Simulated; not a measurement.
# CmBi in the CsCl-type structure

Method: PBE+U (U_eff = 4 eV on Cm 5f), scalar-relativistic; collinear spin; PAW, 420 eV, 8×8×8 k-mesh, Gaussian smearing of 0.05 eV. The datasets are the program's generated set soft_2.

```
Cm Bi
1.0
     3.95385    0.00000    0.00000
     0.00000    3.95385    0.00000
     0.00000    0.00000    3.95385
Cm Bi
1 1
Direct
  0.00000 0.00000 0.00000
  0.50000 0.50000 0.50000
```

This is a trial structure: such lanthanide and actinide compounds mostly take the rock-salt structure.

The geometry is fixed. Moments are started on Cm in several ways. q is the propagation vector of an order in a doubled cell, in units of this cell's reciprocal vectors; doubled cells take an equivalent mesh or are counted from a ferromagnetic run in the same cell, unless said otherwise. Energies count from the first row, the state in which the cell was relaxed.

The starts:
- ferromagnetic
- no spin polarisation
- antiparallel, q = (0, 0, 1/2)
- antiparallel, q = (0, 1/2, 1/2)
- antiparallel, q = (1/2, 1/2, 1/2)

Task: Which start ends lowest?

Result: Lowest: ferromagnetic, though «antiparallel, q = (0, 0, 1/2)» lies within 1.3 meV/atom, too near to part.

```json
{"start": "ferromagnetic", "largest typed moment (μB)": "7.00*", "ΔE (meV/atom)": "0.0", "gap on the mesh (eV)": "metal", "P (GPa)": "0.0", "final spin moments (μB)": "Cm 7.21; Bi -0.06"}
{"start": "no spin polarisation", "largest typed moment (μB)": "0.00", "ΔE (meV/atom)": "2945.2", "gap on the mesh (eV)": "metal", "P (GPa)": "1.0", "final spin moments (μB)": "none"}
{"start": "antiparallel, q = (0, 0, 1/2)", "largest typed moment (μB)": "7.00*", "ΔE (meV/atom)": "1.3", "gap on the mesh (eV)": "metal", "P (GPa)": "0.2", "final spin moments (μB)": "Cm 7.22, -7.22"}
{"start": "antiparallel, q = (0, 1/2, 1/2)", "largest typed moment (μB)": "7.00*", "ΔE (meV/atom)": "26.1", "gap on the mesh (eV)": "metal", "P (GPa)": "0.4", "final spin moments (μB)": "Cm 7.09, -7.09"}
{"start": "antiparallel, q = (1/2, 1/2, 1/2)", "largest typed moment (μB)": "7.00*", "ΔE (meV/atom)": "18.7", "gap on the mesh (eV)": "metal", "P (GPa)": "0.4", "final spin moments (μB)": "Cm 7.12, -7.12"}
```

A star marks runs that didn't start from the typed moments alone: they went on from the state of an earlier run.

The program noted a lower state or an instability beside: antiparallel, q = (0, 1/2, 1/2); antiparallel, q = (1/2, 1/2, 1/2). The lower rows of the table may be what it saw.

The row without spin polarisation prices the pairing of the open shell's electrons, in one of several fillings that the shell can take under U, not a magnetic ordering energy.

Only orders that fit these small cells were tried, so the real crystal's order may be another.

Hund's first rule gives Cm³⁺ with 7 f electrons 7 unpaired spins, a spin moment of 7 μB; the run has 7.21 μB on Cm (atomic spheres) and 7.06 f electrons on orthogonalised orbitals. The moment is close to the ion's, so in this run the shell is localised and nearly fully polarised.

No spin–orbit coupling, a notable omission for heavy elements. Site moments are of spin, integrated over atomic spheres. A displaced or strained copy of the relaxed cell lay 1.4 meV/atom lower, so the structure isn't a true minimum at this level, unless the mesh, which matters in a metal, makes it so.

The state of the open shells isn't shown to be the lowest.

Run times: 8 of the runs behind this (inputs of 2 to 4 atoms) needed 7.4 to 27 s of wall time each (median 15 s), on 2 threads (processor not recorded). The program was a development build.
